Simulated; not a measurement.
NaNbO₃ (cubic perovskite, Pm-3m), the unnamed program at the PBE level (PAW), all energies at zero smearing, with the estimated change up to a 700 eV cutoff added, with one set of potentials and settings (totals compare only within such a set). Cell of 5 atoms (1 Na, 1 Nb, 3 O): -7746.027 eV.

```csv
element,reference phase,E (eV/atom)
Na,"P6_3/mmc, 2 atoms in the cell",-1486.4171
Nb,"Im-3m, 1 atoms in the cell",-4552.2836
O,"C2/m, 4 atoms in the cell, spin-polarised",-565.0000
```

Formation energy per atom, worked out: (-7746.027 − 1×(-1486.4171) − 1×(-4552.2836) − 3×(-565.0000))/5 = -2.465 eV/atom (-238 kJ per mol of atoms), at 0 K, without zero-point energy or fitted corrections.

This is a known high-temperature phase of the composition, computed here at zero pressure and temperature. The PBE relaxation kept the symmetry of its start. At this level the phase is dynamically unstable (imaginary phonons). The run is not spin-polarised. The references are the lowest solids computed at this level, not always the standard phases (solids in place of the gases).

Potentials: the later of the program's two PAW sets.
